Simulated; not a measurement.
KI (rock salt, Fm-3m) under volume change, plane-wave PAW PBE, scaled uniformly.

```
V (Å³/atom)  E − E(relaxed) (meV/atom)  P (GPa)  gap on the k-mesh (eV)
-----------  -------------------------  -------  ----------------------
42.145                            14.9     1.25                    4.08
43.534                             6.2     0.76                    4.00
44.924                               ?        ?                       ?
46.313                             0.0     0.00                    3.86
47.703                               ?        ?                       ?
49.092                             4.9    -0.54                    3.73
50.481                            10.5    -0.74                    3.68
```

**Question.** Complete the blanks.

**Answer.** 
- 47.703, E − E(relaxed) (meV/atom): 1.3
- 47.703, P (GPa): -0.29
- 47.703, gap on the k-mesh (eV): 3.79
- 44.924, E − E(relaxed) (meV/atom): 1.5
- 44.924, P (GPa): 0.35
- 44.924, gap on the k-mesh (eV): 3.92

**Question.** What does a third-order Birch–Murnaghan fit give for V₀, B₀ and B′?

**Answer.** V₀ = 46.31 Å³/atom, B₀ = 10.6 GPa, B′ = 4.8.

**Question.** How does the gap respond to pressure near equilibrium?

**Answer.** dE_g/d ln V ≈ -2.2 eV, so dE_g/dP = −(dE_g/d ln V)/B₀ ≈ 210 meV/GPa (for the gap sampled on this mesh).

Symmetry was held in the PBE relaxation. Scalar-relativistic: spin–orbit coupling is off unless named, which matters more the heavier the elements.

Potentials: the later of the program's two PAW sets.
